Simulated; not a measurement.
Stress against strain in LuTl3

```xyz
4
Lattice="4.6530 0.0000 0.0000 0.0000 4.6530 0.0000 0.0000 0.0000 4.6530" Properties=species:S:1:pos:R:3 pbc="T T T"
Lu    0.0000    0.0000    0.0000
Tl    0.0000    2.3265    2.3265
Tl    2.3265    0.0000    2.3265
Tl    2.3265    2.3265    0.0000
```

Atoms are numbered in the order listed.

The cell is COD entry 1538927, as deposited and not checked against the literature; nothing was relaxed.

No spin–orbit coupling, which matters for the heavy atoms here.

The calculation used DFT, PBEsol, all-electron LAPW, scalar-relativistic.

Settings: a Γ-centred 7×7×7 k mesh, Fermi–Dirac smearing of 0.08 eV, basis error target 1 meV/atom, no spin polarisation.

The strain is applied along the Cartesian axes of the cell as listed (the other components stay zero). Fractional coordinates are held (clamped ions).

σ is the change of stress from the unstrained cell, whose pressure is -0.31 GPa (positive in compression); in σ tension is positive, so slopes are stress–strain coefficients at that pressure. In a metal the k mesh adds noise.

Only quantities that a quadratic follows smoothly over the whole series are listed; rougher ones are left out.

```csv
εzz,σzz (GPa),σxx (GPa)
-0.0200,-1.43,-1.06
-0.0100,-0.65,-0.53
0.0000,0.00,0.00
0.0200,1.09,0.97
```

Question: Fit the series and read off the stiffness at zero strain.

Answer: Least-squares fits y = p0 + p1 x + p2 x² to the rows give σzz (GPa): p1 = 62.8, p2 = -450; σxx (GPa): p1 = 50.8, p2 = -100. So C11 = 63 GPa and C12 = 51 GPa, which gives B = (C11 + 2 C12)/3 = 55 GPa.

Question: One run, at εzz = 0.0100, is withheld. Predict its row.

Answer: The fits give 0.59, 0.49; the run gave 0.56, 0.51.

Timing: 5 timed runs behind this (inputs of 4 atoms) took 69 s to 3.1 min of wall time each (median 75 s), on one thread of Arm Neoverse N1 or Intel Xeon Platinum 8488C (Sapphire Rapids). Launch command: `dft run input.yaml --threads 1 --pin off --max-ram 4096MiB --backend cpu --events-out ev --progress --plain --runs-dir out`. The hosts were shared with other jobs. The program was a development build.
